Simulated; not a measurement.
InAs, first-principles data

InAs:
```xyz
2
Lattice="3.4961 2.0481 0.0000 -3.4961 2.0481 0.0000 -2.2932 0.0000 3.3187" Properties=species:S:1:pos:R:3 pbc="T T T"
In    -1.1466     2.0481     1.6593
As     0.0000     0.0000     0.0000
```

Space group C2/m (No. 12); conventional cell a = 6.9922 Å, b = 4.0963 Å, c = 4.0339 Å, α = 90.00°, β = 124.64°, γ = 90.00°.

Method: PBE (plane waves, PAW). Structure relaxed to zero pressure with the same functional. Other levels are named where they apply.

### Cell and energy

```yaml
volume_per_atom: 23.76 Å³
density: 6.63 g/cm³
Formation energy from the elements (no fitted shifts): -0.040 eV/atom
```

### Electronic structure

```yaml
electronic_character: metallic (no gap)
Density of states at the Fermi level: 0.64 states/eV per atom (mean over ±0.08 eV)
```

### Mechanics

```yaml
Bulk modulus (Birch–Murnaghan fit): 60.6 GPa
Pressure derivative B′: 4.8
```

The cell is a slightly strained rocksalt (NaCl-type) structure, reached from a constructed monoclinic start. Rocksalt InAs is known as a high-pressure phase. It is not the phase usual at ambient conditions (space group No. 216). The monoclinic symmetry is a remainder of the relaxation: at the other volumes of the bulk-modulus fit, the cell relaxes to nearly cubic rocksalt. The cell keeps a stress of up to 0.2 GPa. Symmetry was held in the PBE relaxation; whether a distortion lowers the energy is not shown. The references are the lowest solids computed at this level, not always the standard phases. Spin–orbit coupling is left out wherever it is not named.

Potentials: the later of the program's two PAW sets.
